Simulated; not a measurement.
Pb (fcc (Cu type)), relaxed and computed with several functionals (plane waves, PAW).

```csv
functional,a (Å)
PBE,5.041
r²SCAN+D4,4.972
PBE+D3(BJ),4.959
PBEsol,4.935
LDA,4.882
r²SCAN,[?]
```

Q: Some entries are withheld; supply them.

A: 
- r²SCAN, a (Å): 4.996

All cells were relaxed under the symmetry of their starts (and spin orders); stability against distortions was not tested throughout. Spin–orbit coupling is left out wherever it is not named.

Potentials: the earlier of the program's two PAW sets. The files were generated under PBE; for other functionals the program regenerates the frozen cores, and for LDA and PBEsol the local potential too.

The program is a plane-wave DFT code.
